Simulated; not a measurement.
Here is the system:

Cr:
```xyz
2
Lattice="2.9456 0.0000 0.0000 0.0000 2.9456 0.0000 0.0000 0.0000 2.9456" Properties=species:S:1:pos:R:3 pbc="T T T"
Cr     0.0000     0.0000     0.0000
Cr     1.4728     1.4728     1.4728
```
The run is spin-polarised.

This is the r²SCAN+D4-relaxed structure.

Question: All from DFT-r²SCAN+D4 with PAW potentials, unless another level is named. Predict the magnetic order.

Answer: antiferromagnetic.

Space group Im-3m (bcc (W type)). The cell was relaxed with r²SCAN+D4 under the symmetry of its start, as lowered by the spin order. Magnetic state: antiferromagnetic, chosen from 4 collinear starts compared on coarse meshes (ties went to the first, and starts can fall back to one state), not a proven ground state. Textbook magnetic order: a spin-density-wave antiferromagnet. Other orbital occupations within this spin state were not tried. For itinerant 3d metals, meta-GGAs of the SCAN family and hybrids are commonly reported to give too large moments. The pairwise dispersion correction was not fitted to metals.

Potentials: the later of the program's two PAW sets.
